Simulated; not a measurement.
ZnS:
Space group P6₃mc (No. 186); a = 3.782 Å, b = 3.782 Å, c = 6.208 Å, α = 90.00°, β = 90.00°, γ = 120.00°

```
atom  site  symmetry       x       y       z
----  ----  --------  ------  ------  ------
Zn      2b       3m.  0.3333  0.6667  0.0004
S       2b       3m.  0.3333  0.6667  0.3746
```

Relaxed at zero pressure with DFT-PBEsol with PAW potentials.

Task: The volume is raised by 6 % and shape and atoms relax at that volume. What pressure results, and how do the axes share the change?

Result: -4.0 GPa; a 2.0 %, b 2.0 %, c 1.9 %; the energy rises by 15 meV/atom.

Task: The gap sampled on the k-mesh is 2.15 eV before. And after?

Result: 1.90 eV.

Task: Give the new structure.

Result: 
Space group P6₃mc (No. 186); a = b = 3.858 Å, c = 6.323 Å, α = β = 90.00°, γ = 120.00°

| atom | site | symmetry | x | y | z |
|---|---|---|---|---|---|
| Zn | 2b | 3m. | 0.3333 | 0.6667 | 0.0002 |
| S | 2b | 3m. | 0.3333 | 0.6667 | 0.3748 |

The phase is kept; no other phase was compared at this pressure.

Space group P6_3mc (wurtzite). The cell was relaxed with PBEsol under the symmetry of its start.

Potentials: the earlier of the program's two PAW sets. The files were generated under PBE; for other functionals the program regenerates the frozen cores, and for LDA and PBEsol the local potential too.
